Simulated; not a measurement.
In r²SCAN (plane waves, PAW), P in the cubic phase (I4_132; P on 8a) relaxes to a = 5.991 Å. P has 3 nearest neighbours from 2.12 Å (trigonal planar).

Electronic character: metallic (no gap).

An equation-of-state fit gives a bulk modulus of 51.9 GPa. The relaxed-ion elastic constants in GPa are C11 = 53.0, C12 = 50.2, C44 = 17.1.

The start of the workflow was typed in or built on a structure type; neither database checked (COD, Materials Project) lists it. It is not the phase usual at ambient conditions (space group No. 64). Symmetry was held in the r²SCAN relaxation; whether a distortion lowers the energy is not shown. The volume moved by 28 % from the start of the relaxation. As this level gives no gap, shear constants depend on the k-mesh and smearing (Fermi–Dirac, 0.1 eV here). On the denser mesh and wider smearing of the elastic run this cell carries a stress of 0.3 GPa.

Potentials: the earlier of the program's two PAW sets. The files were generated under PBE; for other functionals the program regenerates the frozen cores, and for LDA and PBEsol the local potential too.
